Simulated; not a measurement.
MgSe (rock salt)

```
CELL_PARAMETERS angstrom
      0.00000     2.73611     2.73611
      2.73611     0.00000     2.73611
      2.73611     2.73611     0.00000
ATOMIC_POSITIONS crystal
  Se 0.00000 0.00000 0.00000
  Mg 0.50000 0.50000 0.50000
```

A phonon eigenvector at Γ is frozen into this cell: atom i moves by Q times the vector below, so Q is the largest atomic displacement, in Å. The cell is held. It is one choice among 3 degenerate patterns.

| atom | x | y | z |
|---|---|---|---|
| Se1 | 0.000 | 0.000 | -0.308 |
| Mg2 | 0.000 | 0.000 | 1.000 |

Method: r2SCAN (plane waves to 500 eV, PAW, scalar-relativistic). k mesh 10×10×10 (Γ-centred), Fermi-Dirac smearing 0.05 eV. E stands for the smeared free energy. MgSe was relaxed with its symmetry unable to fall. ΔE is measured from the undisplaced structure.

The scan covers Q from -0.180 to 0.180 Å in 13 points.

Question: Is this a single well or a double well?

Answer: A single well with its minimum at or next to zero displacement.

Question: Which space group does the distorted structure have?

Answer: I4mm (No. 107), lowered from Fm-3m.

Question: Is the energy the same for equal positive and negative displacements?

Answer: Even: the same for both signs.

Question: What is the energy change at Q = 0.180 Å?

Answer: 74.0 meV/cell.

Question: What harmonic wavenumber does the curvature at Q = 0 give?

Answer: 183 cm⁻¹.

(A displaced cell: forces are minus the slopes of the energy, force constants its curvatures, and phonons follow from these.)
